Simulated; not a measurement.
According to PBEsol (plane waves, PAW), TaAl in the rock salt structure (Fm-3m) relaxes to a = 5.231 Å. Al has 6 nearest neighbours from 2.62 Å (octahedral). Against the elements it lies at 0.54 eV/atom, with no fitted shifts.

Electronic character: metallic (no gap). Gap from PBEsol with spin–orbit coupling: none (metallic).

The bulk modulus is 130 GPa. The relaxed-ion elastic constants in GPa are C11 = 352, C12 = 19.4, C44 = -4.4. The highest mode at Γ lies at 381 cm^-1.

The start of the workflow was typed in or built on a structure type; neither database checked (COD, Materials Project) lists it. Whether it is the stable phase at ambient conditions was not checked. Symmetry was held in the PBEsol relaxation. At this level the phase is mechanically unstable. No spin polarisation was allowed. Its formation energy is positive at this level, so the cell may be metastable or incomplete. As this level gives no gap, shear constants depend on the k-mesh and smearing (Fermi–Dirac, 0.1 eV here). As this level gives no gap, phonon frequencies hold no LO–TO term and depend on the k-mesh and smearing (Fermi–Dirac, 0.1 eV here). The references are the lowest solids computed at this level, not always the standard phases. Scalar-relativistic: spin–orbit coupling is off unless named, which matters more the heavier the elements.

Potentials: the earlier of the program's two PAW sets. The files were generated under PBE; for other functionals the program regenerates the frozen cores, and for LDA and PBEsol the local potential too.
